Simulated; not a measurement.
Rb2S:
```
Rb2S
1.0
    0.00000     3.88511     3.88511
    3.88511     0.00000     3.88511
    3.88511     3.88511     0.00000
Rb S
2 1
Direct
  0.75000   0.75000   0.75000
  0.25000   0.25000   0.25000
  0.00000   0.00000   0.00000
```

This is the r²SCAN-relaxed structure.

### Question
All from DFT-r²SCAN with PAW potentials, unless another level is named. Predict the gap with spin–orbit coupling.

### Answer
2.36 eV.

### Question
What about the electron effective mass?

### Answer
0.36 mₑ (isotropic).

### Question
And the conduction-band minimum?

### Answer
at Γ.

### Question
And the weight of the conduction-edge state by species (Voronoi cells)?

### Answer
Rb 82 %, S 18 %.

Space group Fm-3m (anti-fluorite). The workflow started from a Materials Project entry (that database holds measured and hypothetical structures alike); the Crystallography Open Database files this formula in space group No. 225, but the cells were not matched. Whether it is the stable phase at ambient conditions was not checked. The cell was relaxed with r²SCAN under the symmetry of its start; its stability against distortions is not shown here. Scalar-relativistic: spin–orbit coupling is off unless named, which matters more the heavier the elements.

Potentials: the later of the program's two PAW sets.
